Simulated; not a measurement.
With the unnamed program at the r²SCAN level (PAW), Al$_{2}$ZnTe$_{4}$ in the tetragonal phase (I-4; Al on 2d, Al on 2b, Zn on 2a, Te on 8g) relaxes to a = 6.043 Å, c = 11.904 Å. Al on 2d has 4 nearest neighbours from 2.64 Å (tetrahedral); Al on 2b has 4 nearest neighbours from 2.64 Å (tetrahedral); Zn has 4 nearest neighbours from 2.67 Å (tetrahedral); Te has 3 nearest neighbours from 2.64 Å (trigonal pyramidal). Its formation energy from the elements is -0.58 eV/atom, with no fitted shifts.

It is gapped at this level: 2.15 eV (indirect). The valence maximum lies at Γ and the conduction minimum at M.

The workflow started from a Materials Project entry (that database holds measured and hypothetical structures alike); the Crystallography Open Database files this formula in space group No. 82, but the cells were not matched. Whether it is the stable phase at ambient conditions was not checked. The r²SCAN relaxation kept the symmetry of its start; its stability against distortions is not shown here. The references are the lowest solids computed at this level, not always the standard phases. Spin–orbit coupling is left out wherever it is not named.

Potentials: the later of the program's two PAW sets.
